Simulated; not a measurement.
In plane-wave PAW r²SCAN+D4, Ta2Se in the tetragonal phase (P4/nmm; Ta on 2c, Se on 2c, Ta on 2c) relaxes to a = 3.372 Å, c = 10.075 Å. Against the elements it lies at -0.53 eV/atom, with no fitted shifts.

Electronic character: metallic (no gap).

Bader charges are Ta +0.31 to +0.67, Se -0.98 e.

The workflow started from an entry of the Crystallography Open Database (COD). Whether it is the stable phase at ambient conditions was not checked. The cell was relaxed with r²SCAN+D4 under the symmetry of its start; whether a distortion lowers the energy is not shown. The run is not spin-polarised. The references are the lowest solids computed at this level, not always the standard phases. Spin–orbit coupling is left out wherever it is not named.

Potentials: the later of the program's two PAW sets.
